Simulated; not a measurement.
## A Si vacancy next to a N vacancy in β-Si3N4, 40 atoms, charge 0

Computed with an electronic-structure code, DFT, r2SCAN, PAW, plane waves.

Input file:

```yaml
crystal:
  lattice:
    - [7.624715, 0.000000, 0.000000]
    - [-3.812357, 6.603197, 0.000000]
    - [0.000000, 0.000000, 8.731299]
  atoms:
    - { symbol: Si, position: [0.172275, 0.764913, 0.081792] }
    - { symbol: Si, position: [0.076490, 0.804824, 0.415463], spin: 0.2 }
    - { symbol: Si, position: [0.173371, 0.765042, 0.750545] }
    - { symbol: Si, position: [0.235994, 0.406005, 0.086876] }
    - { symbol: Si, position: [0.232553, 0.404362, 0.745560] }
    - { symbol: Si, position: [0.583273, 0.817612, 0.080056] }
    - { symbol: Si, position: [0.741928, 0.937270, 0.416723], spin: 0.2 }
    - { symbol: Si, position: [0.583151, 0.816931, 0.752643] }
    - { symbol: Si, position: [0.825054, 0.226354, 0.244808] }
    - { symbol: Si, position: [0.822602, 0.226218, 0.588128] }
    - { symbol: Si, position: [0.826024, 0.227829, 0.916899] }
    - { symbol: Si, position: [0.749288, 0.579296, 0.241324] }
    - { symbol: Si, position: [0.753390, 0.581375, 0.590975] }
    - { symbol: Si, position: [0.766865, 0.589849, 0.916015] }
    - { symbol: Si, position: [0.401631, 0.175643, 0.248093] }
    - { symbol: Si, position: [0.399854, 0.175119, 0.583743] }
    - { symbol: Si, position: [0.401895, 0.172763, 0.916124] }
    - { symbol: N, position: [0.326622, 0.663069, 0.083888] }
    - { symbol: N, position: [0.326554, 0.662029, 0.749646] }
    - { symbol: N, position: [0.665982, 0.325936, 0.256162] }
    - { symbol: N, position: [0.664339, 0.327074, 0.575995] }
    - { symbol: N, position: [0.665842, 0.329521, 0.917216] }
    - { symbol: N, position: [0.327833, 0.026333, 0.083250] }
    - { symbol: N, position: [0.301453, 0.026920, 0.415655] }
    - { symbol: N, position: [0.329154, 0.026426, 0.748980] }
    - { symbol: N, position: [0.972648, 0.297711, 0.082909] }
    - { symbol: N, position: [0.924593, 0.205089, 0.417052], spin: 0.2 }
    - { symbol: N, position: [0.969929, 0.298617, 0.750128] }
    - { symbol: N, position: [0.695052, 0.667514, 0.078312] }
    - { symbol: N, position: [0.771723, 0.720626, 0.416449] }
    - { symbol: N, position: [0.695222, 0.666897, 0.753199] }
    - { symbol: N, position: [0.661638, 0.962598, 0.239952] }
    - { symbol: N, position: [0.659790, 0.962474, 0.592859] }
    - { symbol: N, position: [0.664549, 0.965571, 0.916356] }
    - { symbol: N, position: [0.017219, 0.689647, 0.241639] }
    - { symbol: N, position: [0.019652, 0.689854, 0.589662] }
    - { symbol: N, position: [0.027055, 0.697808, 0.915870] }
    - { symbol: N, position: [0.347840, 0.363545, 0.237774], spin: 0.2 }
    - { symbol: N, position: [0.337524, 0.356788, 0.593380], spin: 0.2 }
    - { symbol: N, position: [0.298231, 0.329196, 0.915730] }
  symmetry: { detect: false }
kpoints:
  mp_grid: { grid: [1, 1, 1], shift: [0.25, 0.25, 0.25] }
hamiltonian:
  xc: r2scan
magnetization:
  spin_polarized: true
scf:
  occupations: { method: fermi_dirac, width: 0.01 }
output:
  forces: true
  eigenvalues: true
  populations: true
  eigenstates: { kpoints: [[0.25, 0.25, 0.25]], e_range: [-6.0, 6.0], localisation: true }
```

Started with:

```sh
dft run in.yaml --threads 2 --pin off --max-ram 30400MiB --runs-dir r --events-out ev --progress --plain
```

Output (machine lines and repeated set-up lines are left out; […] marks rows cut from tables):

```
Pseudopotentials: kind: paw
Functional definition: r2SCAN
  parameter k0 = 0.174
  parameter k1 = 0.065
  parameter a1 = 4.9479
  exchange = r2scan_x(k0 = k0, k1 = k1, a1 = a1)
  correlation = r2scan_c
Crystal: 40 atoms, lattice volume = 439.599 Å³
Basis set: ecut = 500 eV, 11095 PW (Γ), exchange–correlation on 240×240×256 points (64 copies of the dense FFT grid, shifted against one another)
Bands: 132, of which v1, the nominal top of the filled ones, is band 92 counted from 1 (91 counted from 0)
Symmetry: 1 space group operations
k-points: 1
Non-local potential: Si, projectors of the file, l = 0: 2, l = 1: 2, l = 2: 2
Non-local potential: N, projectors of the file, l = 0: 2, l = 1: 2, l = 2: 1
PAW form: soft (Blöchl's): semilocal exchange-correlation on the pseudo side does not see the compensation charge
PAW frozen core: Si, regenerated for the run's functional (the file was generated under x = pbe(κ = 0.804, μ = 0.2195149727645171), c = pbe(β = 0.06672455060314922))
PAW frozen core: N, regenerated for the run's functional (the file was generated under x = pbe(κ = 0.804, μ = 0.2195149727645171), c = pbe(β = 0.06672455060314922))
PAW one-centre angular grid: Si, 302 points (default); XC on 160 Gauss nodes
PAW one-centre angular grid: N, 302 points (default); XC on 160 Gauss nodes
Initial density: superposition of atomic densities (chi_scale 0.1, normalization cell, long waves kept (reshape's long-wave potential 0.06 eV rms))
Starting moments: Σ|m| = 1 μB on 5 of 40 sites
Initial wavefunctions: pseudopotential atomic-orbital guess
Functional: x = r2scan, c = r2scan; τ floored in thin density (d = 2e-4 eV/Å³)
SCF iter   1: F=—  HF=-19782.375476 eV  |F-HF|=—  |Δ(HF+E_count)|=         —  Δρ=7.35e-2 (↑7.35e-2 ↓7.25e-2)  dr2=1.00e2  dr2_τ=3.48e0  dr2_m=1.68e-1  M=1.000 μB ∫|m|=1.095 μB  β_m=0.30  ethr=3.10e-3  ⟨swp⟩=7.0  Hψ=1202  notcnv=0  defer=54
preconditioner: auto → Resta (q_TF=auto, 2.358 Å⁻¹)  ε∞=3.2  [insulator: Δε(μ)=0.095 eV  Ē_g=16.144 eV  σ=0.010 eV  W_gap=0.98  n_scr=84 (ndim 8)  ℏωp=24.0 eV  f_vac=0.015  D(μ)=1.74/eV (n_scr^D=2)  ε∞_Penn≈3.2]
spin=Collinear: Resta preconditioning applied to the charge; magnetization (m = ρ↑ − ρ↓) channel mixes plain (no charge-response kernel on spin).
SCF iter   2: F=—  HF=-19761.934540 eV  |F-HF|=—  |Δ(HF+E_count)|=    2.04e1  Δρ=3.96e-2 (↑3.96e-2 ↓3.93e-2)  dr2=2.86e1  dr2_τ=2.52e-1  dr2_m=9.65e-2  M=1.000 μB ∫|m|=1.111 μB  β_m=0.30  ethr=3.10e-3  ⟨swp⟩=3.0  Hψ=520  notcnv=0  defer=64  κ⁻¹=1.0e0(r=1)
SCF iter   3: F=—  HF=-19757.547122 eV  |F-HF|=—  |Δ(HF+E_count)|=    4.39e0  Δρ=1.98e-2 (↑1.77e-2 ↓1.98e-2)  dr2=3.40e0  dr2_τ=1.75e-1  dr2_m=9.45e-2  M=1.000 μB ∫|m|=1.129 μB  β_m=0.30  ethr=3.10e-3  ⟨swp⟩=4.0  Hψ=418  notcnv=0  defer=64  κ⁻¹=2.1e-2(r=2)
SCF iter   4: F=—  HF=-19758.252975 eV  |F-HF|=—  |Δ(HF+E_count)|=   7.06e-1  Δρ=1.75e-2 (↑1.23e-2 ↓1.75e-2)  dr2=2.63e0  dr2_τ=6.11e-2  dr2_m=1.52e-1  M=1.000 μB ∫|m|=1.146 μB  β_m=0.30  ethr=1.86e-3  ⟨swp⟩=2.0  Hψ=317  notcnv=0  defer=68  κ⁻¹=1.0e-2(r=3)
SCF iter   5: F=—  HF=-19758.457469 eV  |F-HF|=—  |Δ(HF+E_count)|=   2.04e-1  Δρ=1.05e-2 (↑3.69e-3 ↓1.05e-2)  dr2=1.11e0  dr2_τ=3.18e-3  dr2_m=8.96e-2  M=1.000 μB ∫|m|=1.134 μB  β_m=0.30  ethr=1.44e-3  ⟨swp⟩=2.0  Hψ=209  notcnv=0  defer=68  κ⁻¹=3.8e-4(r=4)
SCF iter   6: F=—  HF=-19758.419706 eV  |F-HF|=—  |Δ(HF+E_count)|=   3.78e-2  Δρ=3.22e-3 (↑2.39e-3 ↓3.22e-3)  dr2=8.26e-2  dr2_τ=7.81e-3  dr2_m=1.75e-2  M=1.000 μB ∫|m|=1.126 μB  β_m=0.30  ethr=6.05e-4  ⟨swp⟩=2.0  Hψ=273  notcnv=0  defer=68  κ⁻¹=8.5e-5(r=5)
SCF iter   7: F=—  HF=-19758.434188 eV  |F-HF|=—  |Δ(HF+E_count)|=   1.45e-2  Δρ=3.68e-3 (↑1.74e-3 ↓3.68e-3)  dr2=6.97e-2  dr2_τ=3.08e-3  dr2_m=2.28e-2  M=1.000 μB ∫|m|=1.127 μB  β_m=0.30  ethr=4.51e-5  ⟨swp⟩=3.0  Hψ=339  notcnv=0  defer=68  κ⁻¹=6.4e-5(r=6)
SCF iter   8: F=—  HF=-19758.443863 eV  |F-HF|=—  |Δ(HF+E_count)|=   9.67e-3  Δρ=2.11e-3 (↑1.43e-3 ↓2.11e-3)  dr2=1.41e-2  dr2_τ=3.79e-4  dr2_m=1.07e-2  M=1.000 μB ∫|m|=1.127 μB  β_m=0.30  ethr=3.81e-5  ⟨swp⟩=2.0  Hψ=349  notcnv=0  defer=68  κ⁻¹=9.5e-6(r=7)
SCF iter   9: F=—  HF=-19758.449359 eV  |F-HF|=—  |Δ(HF+E_count)|=   5.50e-3  Δρ=1.68e-3 (↑1.06e-3 ↓1.68e-3)  dr2=7.38e-3  dr2_τ=7.44e-5  dr2_m=6.83e-3  M=1.000 μB ∫|m|=1.129 μB  β_m=1.20  ethr=7.73e-6  ⟨swp⟩=2.0  Hψ=349  notcnv=0  defer=68
Mixer restart at iter 9: flushing history
spin-set hold released at iteration 9 (site moments contracting): the magnetisation degrees of freedom join the quasi-Newton model from the next iteration; the mixer history was flushed
SCF iter  10: F=—  HF=-19758.459661 eV  |F-HF|=—  |Δ(HF+E_count)|=   1.03e-2  Δρ=2.56e-3 (↑3.91e-4 ↓2.56e-3)  dr2=6.14e-2  dr2_τ=5.71e-4  dr2_m=5.39e-3  M=1.000 μB ∫|m|=1.139 μB  β_m=1.20  ethr=4.03e-6  ⟨swp⟩=2.5  Hψ=443  notcnv=0  defer=68  κ⁻¹=1.0e0(r=1)
SCF iter  11: F=—  HF=-19758.458608 eV  |F-HF|=—  |Δ(HF+E_count)|=   1.05e-3  Δρ=2.60e-3 (↑2.73e-4 ↓2.60e-3)  dr2=5.55e-2  dr2_τ=7.48e-4  dr2_m=6.36e-3  M=1.000 μB ∫|m|=1.139 μB  β_m=1.20  ethr=4.03e-6  ⟨swp⟩=2.0  Hψ=341  notcnv=0  defer=68  κ⁻¹=7.3e-3(r=2)
SCF iter  12: F=—  HF=-19758.458268 eV  |F-HF|=—  |Δ(HF+E_count)|=   3.39e-4  Δρ=2.23e-3 (↑2.84e-4 ↓2.23e-3)  dr2=4.07e-2  dr2_τ=5.32e-4  dr2_m=4.59e-3  M=1.000 μB ∫|m|=1.138 μB  β_m=1.20  ethr=4.03e-6  ⟨swp⟩=2.0  Hψ=202  notcnv=0  defer=68  κ⁻¹=4.3e-3(r=3)
SCF iter  13: F=—  HF=-19758.458556 eV  |F-HF|=—  |Δ(HF+E_count)|=   2.87e-4  Δρ=6.94e-4 (↑2.94e-4 ↓6.94e-4)  dr2=2.91e-3  dr2_τ=2.06e-5  dr2_m=2.41e-4  M=1.000 μB ∫|m|=1.139 μB  β_m=1.20  ethr=4.03e-6  ⟨swp⟩=3.0  Hψ=355  notcnv=0  defer=68  κ⁻¹=2.2e-4(r=4)
SCF iter  14: F=—  HF=-19758.459553 eV  |F-HF|=—  |Δ(HF+E_count)|=   9.98e-4  Δρ=7.36e-4 (↑2.93e-4 ↓7.36e-4)  dr2=4.48e-3  dr2_τ=5.29e-5  dr2_m=3.77e-4  M=1.000 μB ∫|m|=1.139 μB  β_m=1.20  ethr=1.59e-6  ⟨swp⟩=2.0  Hψ=338  notcnv=0  defer=68  κ⁻¹=9.7e-5(r=5)
SCF iter  15: F=—  HF=-19758.459992 eV  |F-HF|=—  |Δ(HF+E_count)|=   4.38e-4  Δρ=1.28e-4 (↑1.28e-4 ↓1.15e-4)  dr2=1.76e-4  dr2_τ=2.00e-6  dr2_m=1.28e-5  M=1.000 μB ∫|m|=1.140 μB  β_m=1.20  ethr=1.59e-6  ⟨swp⟩=2.0  Hψ=340  notcnv=0  defer=68  κ⁻¹=6.1e-5(r=6)
SCF iter  16: F=—  HF=-19758.460056 eV  |F-HF|=—  |Δ(HF+E_count)|=   6.43e-5  Δρ=6.50e-5 (↑3.70e-5 ↓6.50e-5)  dr2=4.05e-5  dr2_τ=3.68e-7  dr2_m=2.09e-6  M=1.000 μB ∫|m|=1.140 μB  β_m=1.20  ethr=9.64e-8  ⟨swp⟩=2.0  Hψ=338  notcnv=0  defer=68  κ⁻¹=6.1e-5(r=7)
SCF iter  17: F=—  HF=-19758.459756 eV  |F-HF|=—  |Δ(HF+E_count)|=   3.00e-4  Δρ=3.42e-5 (↑2.81e-5 ↓3.42e-5)  dr2=1.47e-5  dr2_τ=1.17e-7  dr2_m=2.76e-7  M=1.000 μB ∫|m|=1.140 μB  β_m=1.20  ethr=2.21e-8  ⟨swp⟩=2.0  Hψ=371  notcnv=0  defer=68  κ⁻¹=3.6e-5(r=8)
SCF iter  18: F=—  HF=-19758.459763 eV  |F-HF|=—  |Δ(HF+E_count)|=   7.07e-6  Δρ=1.31e-5 (↑1.25e-5 ↓1.31e-5)  dr2=2.97e-6  dr2_τ=2.32e-8  dr2_m=9.42e-8  M=1.000 μB ∫|m|=1.140 μB  β_m=1.20  ethr=8.04e-9  ⟨swp⟩=2.0  Hψ=337  notcnv=0  defer=68  κ⁻¹=1.6e-5(r=8)
SCF iter  19: F=—  HF=-19758.459766 eV  |F-HF|=—  |Δ(HF+E_count)|=   2.26e-6  Δρ=5.77e-6 (↑4.97e-6 ↓5.77e-6)  dr2=5.85e-7  dr2_τ=3.57e-9  dr2_m=1.25e-8  M=1.000 μB ∫|m|=1.140 μB  β_m=1.20  ethr=1.62e-9  ⟨swp⟩=2.0  Hψ=337  notcnv=0  defer=68  κ⁻¹=8.5e-6(r=8)
SCF iter  20: F=—  HF=-19758.459766 eV  |F-HF|=—  |Δ(HF+E_count)|=   3.69e-7  Δρ=5.35e-6 (↑2.87e-6 ↓5.35e-6)  dr2=2.94e-7  dr2_τ=3.26e-9  dr2_m=2.35e-8  M=1.000 μB ∫|m|=1.140 μB  β_m=1.20  ethr=3.20e-10  ⟨swp⟩=2.0  Hψ=337  notcnv=0  defer=68  κ⁻¹=1.1e-6(r=8)
SCF iter  21: F=—  HF=-19758.459766 eV  |F-HF|=—  |Δ(HF+E_count)|=   1.42e-7  Δρ=2.51e-6 (↑1.41e-6 ↓2.51e-6)  dr2=6.41e-8  dr2_τ=1.03e-9  dr2_m=6.07e-9  M=1.000 μB ∫|m|=1.140 μB  β_m=1.20  ethr=5.46e-11  ⟨swp⟩=19.5  Hψ=1827  notcnv=0  κ⁻¹=2.6e-6(r=8)
SCF iter  22: F=-19758.459766 eV  HF=-19758.459766 eV  |F-HF|=2.12e-9  |Δ(HF+E_count)|=   1.23e-8  Δρ=1.11e-6 (↑7.57e-7 ↓1.11e-6)  dr2=1.02e-8  dr2_τ=1.43e-10  dr2_m=6.93e-10  M=1.000 μB ∫|m|=1.140 μB  ethr=3.50e-11  ⟨swp⟩=5.5  Hψ=815  notcnv=0
SCF 1 converged in 22 iterations: F = -19758.459766 eV  dr2 = 1.02e-8
  greatest PAW one-centre occupation: 0.819 electrons in one spin orbital (limit 2), on the N atom at site 38 (counted from 0), in its partial waves of l = 0
this state was not tested for a lower state beside it, because the mixer in use, unlike msr1, does not test its closes by its own steps (another_mixer; see scf.mixing.algorithm and scf.lower_state_search)
NSCF: frozen V_eff on 1 k-points
SCF converged after 22 iterations
Magnetization: 1.0000 μB (92.0000 up, 91.0000 down)
Absolute magnetization: 1.1417 μB (∫|ρ↑−ρ↓|, with the PAW one-centre terms)
Spin contamination: 0.0079 ħ² per cell (⟨S²⟩ above its minimum at these occupations)
Per-site moments (μB) at R_I (Å): [(2.7900949758703516e-6, 0.7027260214219111), (-0.0001633846376115435, 0.7002813868771331), (3.1730785089918866e-5, 0.7022848253913173), (0.0003616299125246275, 0.6956536377316315), (0.0005260743516278606, 0.6936901764324758), (-9.055587351880917e-5, 0.6985342083899819), (-9.929604269611655e-5, 0.7039748439937223), (0.00010401961142079882, 0.6989227944988079), (0.
Free energy (F): -19758.459766 eV
Harris-Foulkes:  -19758.459766 eV  (|F-HF|=2.12e-9)
Internal energy: -19758.459766 eV  (E = F + TS)
E sigma→0 (E₀):  -19758.459766 eV
Entropy (-TS):   -0.000000 eV (-0.000 meV/atom)
Fermi energy:    7.452425 eV
--- Per-component energies (eV) ---
  E_band       = -56.787849
  E_kinetic    = 3887.134891
  E_local      = -6880.646943  (includes V_loc(G=0)·N_el)
  E_nonlocal   = 1433.224143
  E_hartree    = 2363.264170
  E_xc         = -2295.112954
  E_vxc        = -2867.201957  (∫ρ·V_xc dr)
  E_paw        = -11809.013532  (= ΣΔE_a)
  E_vpaw       = -511.464051  (= ΣTr[D̂ρ^β])
  E_aug_tail   = 0.000487  (compensation charges beyond the density's cutoff)
  E_vtau       = 155.638243  (kinetic-family band-sum trace: ∫τ·v_τ [+ j·A + Jᵃ·Aᵃ] dr)
  E_ewald      = -6455.330681
  E_core_change = -1.979346  (= ΣΔE_core)
  E_smearing   = -0.000000  (= −TS)
  E_closure    = 0.000000  (closes the sum)
  Σ components = -19758.459766   (vs F -19758.459766, Δ=0.00e0)
--- Forces (eV/Å), atoms counted from 1 ---
  atom   1  Si     0.01130562     0.03870415     0.04025413
  atom   2  Si     0.16469389    -0.06024289    -0.01650789
  atom   3  Si    -0.01161209     0.03045969    -0.03862032
  atom   4  Si    -0.07191339     0.05068878     0.05758559
  atom   5  Si    -0.16305584     0.06163845     0.07102957
  atom   6  Si     0.07660345    -0.02100184     0.07226099
  atom   7  Si    -0.12423752     0.06036442    -0.02010415
  atom   8  Si     0.06638264     0.01347788    -0.04908888
  atom   9  Si    -0.03312258    -0.11487319     0.03420119
  atom  10  Si    -0.01144077    -0.11691658    -0.03944905
  atom  11  Si    -0.04626766    -0.07017556     0.00278791
  atom  12  Si     0.19272506     0.04790634    -0.10643799
  atom  13  Si     0.21257953     0.07318295     0.07200555
  atom  14  Si     0.02549370     0.03383313     0.04177881
  atom  15  Si    -0.00389137     0.09840575    -0.01200387
  atom  16  Si     0.07812468    -0.01514068    -0.04547390
  atom  17  Si     0.01334354     0.02128219     0.03285293
  atom  18  N      0.00184520     0.03620094    -0.01001581
  atom  19  N      0.01141677     0.01723269    -0.02810790
  atom  20  N     -0.01083430     0.06973732    -0.05829354
  atom  21  N     -0.04735682     0.07248965     0.07421060
  atom  22  N     -0.00706295     0.01367010    -0.02979340
  atom  23  N     -0.05925255     0.05495983    -0.00785337
  atom  24  N     -0.13133177    -0.00683271     0.02832971
  atom  25  N     -0.07343264     0.07452624    -0.01530811
  atom  26  N     -0.05243870    -0.06251565     0.05311194
  atom  27  N     -0.20826024    -0.03640876     0.01331499
  atom  28  N      0.00104367    -0.06619391    -0.06336788
  atom  29  N      0.08313836    -0.05744754     0.04608058
  atom  30  N     -0.05082514    -0.01134652     0.01915219
  atom  31  N      0.04568405    -0.06659945    -0.08155492
  atom  32  N      0.10945878     0.01832136     0.05732626
  atom  33  N      0.11340998    -0.00128084    -0.04791386
  atom  34  N      0.00562007    -0.06711038    -0.01325918
  atom  35  N     -0.01474584     0.11993209     0.10665489
  atom  36  N     -0.03978491     0.11048163    -0.07621820
  atom  37  N      0.05675472     0.04133188    -0.01429502
  atom  38  N     -0.08474528    -0.21841158    -0.14123349
  atom  39  N     -0.02342081    -0.14115392     0.13886080
  atom  40  N     -0.00063135    -0.02510340    -0.04648986
  max |Σ_I F_I| component: 4.08e-4 eV/Å
--- Band table (eV) ---
  k-point 0 ↑: bands = ["-11.8155", "-11.2221", "-11.0115", "-10.6440", "-10.4711", "-10.2002", "-9.9774", "-9.6920", "-9.4899", "-9.3400", "-9.2500", "-9.0522", "-8.9523", "-8.6934", "-8.6553", "-8.4517", "-8.4178", "-8.2810", "-8.2043", "-8.1142", "-7.9781", "-7.6839", "-7.4968", "-2.4207", "-2.2878", "-2.0659", "-1.9630", "-1.6539", "-1.4509", "-1.1860", "-1.1187", "-1.0291", "-0.8219", "-0.654 …
  k-point 0 ↓: bands = ["-11.8105", "-11.2128", "-10.9877", "-10.6089", "-10.4582", "-10.1539", "-9.9625", "-9.6800", "-9.4727", "-9.3178", "-9.2215", "-9.0165", "-8.9333", "-8.6643", "-8.6289", "-8.4302", "-8.3932", "-8.2569", "-8.1875", "-8.0744", "-7.9677", "-7.1530", "-7.0041", "-2.4157", "-2.2822", "-2.0574", "-1.9581", "-1.6440", "-1.4354", "-1.1621", "-1.1033", "-1.0061", "-0.7965", "-0.642 …
--- Löwdin populations: 40 sites ---
  site symbol       q [e]    m [muB]
     0     Si      2.4812    -0.0004
     1     Si      2.5213    -0.0011
     2     Si      2.4815    -0.0002
     3     Si      2.5056    -0.0113
     4     Si      2.5029    -0.0133
     5     Si      2.4687    -0.0008
     6     Si      2.4959    -0.0009
     7     Si      2.4681     0.0004
     8     Si      2.4956    -0.0019
     9     Si      2.4920     0.0006
    10     Si      2.4992    -0.0009
    11     Si      2.4943    -0.0040
    12     Si      2.4914    -0.0033
    13     Si      2.4926    -0.0017
    14     Si      2.5142    -0.0118
    15     Si      2.5119    -0.0129
    16     Si      2.4958    -0.0027
    17      N      6.0344     0.0007
    18      N      6.0357    -0.0010
    19      N      5.9914     0.0251
    20      N      5.9932     0.0213
    21      N      6.0158     0.0072
    22      N      6.0111     0.0035
    23      N      5.9627     0.0087
    24      N      6.0102     0.0059
    25      N      6.0054     0.0088
    26      N      5.9685     0.0084
    27      N      6.0088     0.0059
    28      N      6.0006     0.0257
    29      N      5.9325    -0.0005
    30      N      6.0049     0.0170
    31      N      6.0215     0.0024
    32      N      6.0216    -0.0001
    33      N      6.0208     0.0015
    34      N      6.0056     0.0004
    35      N      6.0060    -0.0003
    36      N      6.0216     0.0009
    37      N      5.8920     0.4031
    38      N      5.8681     0.4698
    39      N      6.0165     0.0484
  spilling = 0.014968 (of n_electrons = 183.000000)
```

Total energies depend on the potentials used, so only differences within one code and one set of settings carry meaning.

The atoms are those of an earlier PBEsol relaxation. One k point and one spin start were run, so the state needn't be the lowest, and an added charge can sit in a band of the host.

Time: 82 s of wall time on 2 threads of an EPYC 7R13 processor, on a host shared with other runs; peak host memory 1.9 GiB.
